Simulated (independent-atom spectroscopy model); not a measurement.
## X-ray reflectivity of MoS₂ / NbN / HfN / InP

Model calculation of the specular X-ray reflectivity by Parratt recursion with Névot-Croce roughness and Henke factors; no beam divergence or background; θ is the grazing angle of incidence, not 2θ. Photon energy 6930.3 eV; layers from the top.

```csv
layer,density (g/cm³),thickness (nm),roughness of its top (nm)
MoS₂,4.59,10.6,0.54
NbN,7.37,5.41,0.15
HfN,11.96,9.22,0.72
InP,4.81,substrate,0.44
```

(θ (°), log₁₀ R): (0.100, -0.02), (0.150, -0.03), (0.200, -0.04), (0.250, -0.06), (0.300, -0.08), (0.350, -0.14), (0.400, -0.30), (0.450, -0.74), (0.500, -0.54), (0.550, -0.80), (0.600, -2.33), (0.650, -1.69), (0.700, -1.77), (0.750, -3.07), (0.800, -2.63), (0.850, -2.62), (0.900, -3.39), (0.950, -2.36), (1.000, -2.12), (1.050, -2.33), (1.100, -3.08), (1.150, -4.12), (1.200, -3.40), (1.250, -3.89), (1.300, -3.67), (1.350, -3.11), (1.400, -3.12), (1.450, -3.72), (1.500, -4.67), (1.550, -3.53), (1.600, -3.43), (1.650, -3.80), (1.700, -4.65), (1.750, -4.38), (1.800, -4.53), (1.850, -5.97), (1.900, -4.14), (1.950, -3.76), (2.000, -3.80), (2.050, -4.21), (2.100, -5.31), (2.150, -5.38), (2.200, -5.21), (2.250, -5.33), (2.300, -4.67), (2.350, -4.41), (2.400, -4.53), (2.450, -5.11), (2.500, -5.76), (2.550, -5.01)

The reflectivity stays below one half from 0.4° on. Away from its ends the grid shows 12 minima deeper than 0.02 in log₁₀ R, and log₁₀ R is -5.0 at 2.55°.
